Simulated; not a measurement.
Input file for the program:

Input:
```yaml
crystal:
  lattice:
    - [0.0, 2.3953056593, 2.3953056593]
    - [2.3953056593, 0.0, 2.3953056593]
    - [2.3953056593, 2.3953056593, 0.0]
  atoms:
    - { symbol: Ta, position: [0.0, 0.0, 0.0] }
    - { symbol: C, position: [0.25, 0.25, 0.25] }
kpoints:
  mp_grid: { grid: [15, 15, 15] }
hamiltonian:
  xc: pbesol
  pseudopotentials: { paw: { folder: ./paw }, kind: paw }
scf:
  occupations: { method: fermi_dirac, width: 0.1 }
phonons:
  method: dfpt
  response_accuracy: low
  eigenvectors: true
  rigid_motions: translations
```

Output (shortened):

```
Pseudopotential: Ta, paw, valence charge 13
Pseudopotential: C, paw, valence charge 4
Functional definition: PBEsol
Crystal: 2 atoms, lattice volume = 27.486 Å³
Basis set: ecut = 420 eV, 537 PW (Γ), exchange–correlation on 48×48×48 points (8 copies of the dense FFT grid, shifted against one another)
Bands: 13, of which v1, the nominal top of the filled ones, is band 9 counted from 1 (8 counted from 0)
Symmetry: 24 space group operations
k-points: 288 of 3375 (irreducible under 8 space group operations, time reversal used)
SCF iter   1: F=—  HF=-10055.617595 eV  |F-HF|=—  |Δ(HF+E_count)|=         —  Δρ=1.18e-1  dr2=5.30e0  ethr=3.10e-3  ⟨swp⟩=5.0  Hψ=17939  notcnv=0
preconditioner: auto → none
SCF iter   2: F=—  HF=-10054.842031 eV  |F-HF|=—  |Δ(HF+E_count)|=   7.76e-1  Δρ=7.71e-2  dr2=2.32e0  ethr=3.10e-3  ⟨swp⟩=2.0  Hψ=7202  notcnv=0
SCF iter   3: F=—  HF=-10054.231127 eV  |F-HF|=—  |Δ(HF+E_count)|=   6.11e-1  Δρ=3.55e-3  dr2=1.84e-3  ethr=3.10e-3  ⟨swp⟩=2.7  Hψ=6630  notcnv=0  defer=3
SCF iter   4: F=—  HF=-10054.232217 eV  |F-HF|=—  |Δ(HF+E_count)|=   1.09e-3  Δρ=8.86e-4  dr2=7.90e-5  ethr=1.08e-5  ⟨swp⟩=2.0  Hψ=7979  notcnv=0
SCF iter   5: F=—  HF=-10054.232305 eV  |F-HF|=—  |Δ(HF+E_count)|=   8.78e-5  Δρ=7.61e-5  dr2=6.86e-7  ethr=4.65e-7  ⟨swp⟩=2.0  Hψ=5458  notcnv=0
SCF iter   6: F=—  HF=-10054.232304 eV  |F-HF|=—  |Δ(HF+E_count)|=   8.63e-7  Δρ=8.80e-6  dr2=1.02e-8  ethr=4.04e-9  ⟨swp⟩=2.8  Hψ=6154  notcnv=0
SCF iter   7: F=—  HF=-10054.232304 eV  |F-HF|=—  |Δ(HF+E_count)|=  6.88e-10  Δρ=7.48e-7  dr2=1.44e-10  ethr=6.02e-11  ⟨swp⟩=2.8  Hψ=6257  notcnv=0
SCF iter   8: F=-10054.232304 eV  HF=-10054.232304 eV  |F-HF|=5.46e-12  |Δ(HF+E_count)|=  3.09e-11  Δρ=4.71e-8  dr2=4.96e-13  ethr=1.00e-12  ⟨swp⟩=6.1  Hψ=15265  notcnv=0
SCF 1 converged in 8 iterations: F = -10054.232304 eV  dr2 = 4.96e-13
DFPT response loops at Γ: preconditioner auto → Kerker (q_TF=auto, 2.518 Å⁻¹) (partly filled bands, converged f_vac=0.000) …
SCF converged after 8 iterations
Free energy (F): -10054.232304 eV
Harris-Foulkes:  -10054.232304 eV  (|F-HF|=5.46e-12)
Internal energy: -10054.206869 eV  (E = F + TS)
E sigma→0 (E₀):  -10054.219586 eV
Entropy (-TS):   -0.025436 eV (-12.718 meV/atom)
Fermi energy:    14.704993 eV
--- Per-component energies (eV) ---
  E_band       = -141.481197
  E_kinetic    = 477.567244
  E_local      = -779.108426  (includes V_loc(G=0)·N_el)
  E_nonlocal   = 15.773140
  E_hartree    = 273.750159
  E_xc         = -364.925505
  E_vxc        = -290.446718  (∫ρ·V_xc dr)
  E_paw        = -8277.393002  (= ΣΔE_a)
  E_vpaw       = -112.766872  (= ΣTr[D̂ρ^β])
  E_aug_tail   = 0.000114  (compensation charges beyond the density's cutoff)
  E_ewald      = -1400.105405
  E_core_change = 0.234813  (= ΣΔE_core)
  E_smearing   = -0.025436  (= −TS)
  E_closure    = 0.000000  (closes the sum)
  Σ components = -10054.232304   (vs F -10054.232304, Δ=0.00e0)
  [band-id]    e_kinetic+e_local+e_nonlocal+2·e_hartree+e_vxc+e_vpaw+e_augmentation_tail = -141.481201   (vs E_band -141.481197, Δ=-4.01e-6)
--- Band table (eV; the first three rows and the last of 288) ---
  k-point 0: bands = ["-53.5112", "-19.9100", "-19.9100", "-19.9100", "1.9481", "10.1808", "10.1808", "10.1808", "16.0661", "16.0661", "17.4818", "22.9205", "22.9205"]
  k-point 1: bands = ["-53.5105", "-19.9266", "-19.9124", "-19.9124", "2.0323", "10.0911", "10.2250", "10.2250", "16.0061", "16.0061", "17.7004", "22.7742", "23.0248"]
  k-point 2: bands = ["-53.5083", "-19.9731", "-19.9192", "-19.9192", "2.2716", "9.8770", "10.3455", "10.3455", "15.8755", "15.8755", "18.2615", "22.4344", "23.2251"]
  k-point 287: bands = ["-53.4881", "-20.1875", "-20.1298", "-20.0468", "4.5842", "9.7109", "10.8746", "12.8101", "13.3446", "16.2261", "17.7420", "19.6455", "21.4533"]
--- Phonons (Γ-DFPT): 2 representative perturbations + reference, on 288 of 3375 k-points (Σ response iterations 6) ---
  ASR residual: 2.774e-4 → 0.000e0 eV/Å²; symmetrization residual: 1.257e-5 eV/Å²
  ASR residual per site (eV/Å²): 2.77e-4 1.74e-5
  Γ frequencies (cm⁻¹): 0.00 0.00 0.00 631.13 631.13 631.13
  non-analytic LO–TO correction: not included (Born effective charges unavailable; polar crystals: no LO–TO splitting at Γ)
```

Cost: very roughly 23 core-seconds on shared cores.

Space group F-43m (zinc blende). The start of the workflow was typed in or built on a structure type; neither database checked (COD, Materials Project) lists it. It is not the phase usual at ambient conditions (space group No. 225). The cell was relaxed with PBEsol under the symmetry of its start; of distortions, only those at the zone centre were tested. The run is not spin-polarised. As this level gives no gap, phonon frequencies hold no LO–TO term and depend on the k-mesh and smearing (Fermi–Dirac, 0.1 eV here). Spin–orbit coupling is left out wherever it is not named.

Potentials: the earlier of the program's two PAW sets. The files were generated under PBE; for other functionals the program regenerates the frozen cores, and for LDA and PBEsol the local potential too.

The program is a plane-wave DFT code.
